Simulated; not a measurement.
Recipe of this trial structure of Si: random cell by space group and Wyckoff sites (C2/m, No. 12). Its size is a rough estimate.

```xyz
1
Lattice="2.3345 -1.1632 0.0000 2.3345 1.1632 0.0000 -0.5324 0.0000 3.8163" Properties=species:S:1:pos:R:3 pbc="T T T"
Si    0.0000    0.0000    0.0000
```

All numbers below come from DFT PBE, scalar-relativistic, plane waves, PAW. Cutoff 420 eV, Gaussian smearing, Γ-centred meshes. Cell and atoms relax first on a coarse mesh and then on a finer one. In between, the cell is made exact in the group found at 0.06 Å. In metals the finer mesh still leaves noise of several meV/atom or more. The steps can't lower the symmetry of their start. No spin polarisation.

A guess keeps its type if space group and coordination stay and the shape of the cell changes little (axis ratios within about 15 %, angles within 6°); the volume may change.

Task: Does it keep its structure type, or change into something else?

Result: It doesn't keep its type. The symmetry goes from C2/m (No. 12) to P6/mmm (No. 191). The end has the simple hexagonal type. The volume per atom shrinks by 27.1 %, from 20.7 to 15.1 Å³. The shortest distance goes from 2.33 Å (Si–Si) to 2.49 Å (Si–Si). Counting neighbours within 15 % of an atom's shortest distance, the start has Si 6 and the end Si 8. In detail, at the end Si has 2 Si at 2.49 Å and 6 Si at 2.65 Å.

```cif
data_structure
_symmetry_space_group_name_H-M 'P6/mmm'
_symmetry_Int_Tables_number 191
_cell_length_a 2.6479
_cell_length_b 2.6479
_cell_length_c 2.4873
_cell_angle_alpha 90.000
_cell_angle_beta 90.000
_cell_angle_gamma 120.000
_cell_volume 15.10
loop_
_atom_site_label
_atom_site_type_symbol
_atom_site_symmetry_multiplicity
_atom_site_Wyckoff_symbol
_atom_site_fract_x
_atom_site_fract_y
_atom_site_fract_z
_atom_site_occupancy
Si1 Si 1 a 0.00000 0.00000 0.00000 1
```

Energies count from the standard state of Si at the same level.

Task: At what energy does it end?

Result: +0.31 eV/atom. So it is a metastable form at best.

The last run used a 24×24×22 mesh (in the run's order of axes) for its 1-atom cell and Gaussian smearing of 0.10 eV. A structure relaxed within its symmetry needn't be a true minimum.

Wall time of the runs, where recorded: PBE single point, 0.66 s; PBE cell relaxation (3 runs), 6 to 27 s each. They ran on one thread of Arm Neoverse V2. Launch command: `dft run input.yaml --threads 1 --pin off --max-ram 2560MiB --backend cpu --events-out ev --progress --plain --runs-dir out`. Each time covers all that its run computed. The hosts were shared with other jobs. The program was a development build.
